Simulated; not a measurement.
Phonons of a relaxed structure of MgB2 by density-functional perturbation theory (low response-accuracy setting, no LO–TO term) at Γ and zone-boundary points with q components 0 or ½ of the primitive reciprocal vectors. These are PBE (plane waves to 420 eV, PAW, scalar-relativistic) values and carry that method's errors. Γ-centred k-mesh 18×18×14, Fermi–Dirac smearing 0.05 eV. The values are rounded to 5 cm⁻¹; in metals and narrow-gap cells they move by 10 % and more with mesh and smearing.

```
MgB2
1.0
    3.07419     0.00000     0.00000
   -1.53710     2.66233     0.00000
    0.00000     0.00000     3.52739
B Mg
2 1
Direct
  0.66667   0.33333   0.50000
  0.33333   0.66667   0.50000
  0.00000   0.00000   0.00000
```

Space group P6/mmm (No. 191), AFLOW prototype AB2_hP3_191_a_d (C32, as in AlB2).

```
q                  wavenumbers (cm⁻¹; i marks imaginary)
-----------  -------------------------------------------
Γ                   0 (×3), 330 (×2), 395, 590 (×2), 685
M (½, 0, 0)  250, 260, 335, 420, 460, 490, 720, 725, 755
A (0, 0, ½)  225 (×2), 230 (×2), 320, 385, 530 (×2), 635
L (½, 0, ½)  255, 270, 310, 460, 485, 520, 735, 750, 755
```

**Question.** What do these wavenumbers say about the structure?

**Answer.** No instability shows at these points (nothing beyond 15i cm⁻¹, the threshold used here). Other wavevectors were not sampled, so this does not prove stability.

No spin polarisation in the result.

The first start was generated by placing the elements on the sites of a structure type. A measured structure of MgB2 has the same space group, P6/mmm (No. 191); the sites were not compared with it.
